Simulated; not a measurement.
AlCrB (Cmcm), relaxed with PBEsol (plane waves, PAW): a = 2.9668 Å, b = 13.8310 Å, c = 2.9460 Å, α = β = γ = 90.00°.

ΔH_f (eV/atom): -0.41

Task: The same phase is relaxed and computed with r²SCAN in the same code. What are the cell and these values now?

Result: a = 2.985 Å, b = 13.803 Å, c = 2.948 Å, α = β = γ = 90.00°.

- ΔH_f (eV/atom): -0.33

Typed or built starts, not in the databases checked: AlCrB, Cmcm (Al on 4c, B on 4c, Cr on 4c). Began spin-polarised and lost the moments: AlCrB, Cmcm (Al on 4c, B on 4c, Cr on 4c) with PBEsol; AlCrB, Cmcm (Al on 4c, B on 4c, Cr on 4c) with r²SCAN. All cells were relaxed under the symmetry of their starts (and spin orders); stability against distortions was not tested throughout.

Potentials: the earlier of the program's two PAW sets. The files were generated under PBE; for other functionals the program regenerates the frozen cores, and for LDA and PBEsol the local potential too.

The program is a plane-wave DFT code.

Formation energies count from the lowest solids of the elements computed at the same level, not from gases. For Cr that is non-magnetic bcc with PBEsol, but antiferromagnetic bcc with r²SCAN, with about 2.8 μB on each atom, far more than real chromium has. The two formation energies thus differ partly through the state of the Cr reference.
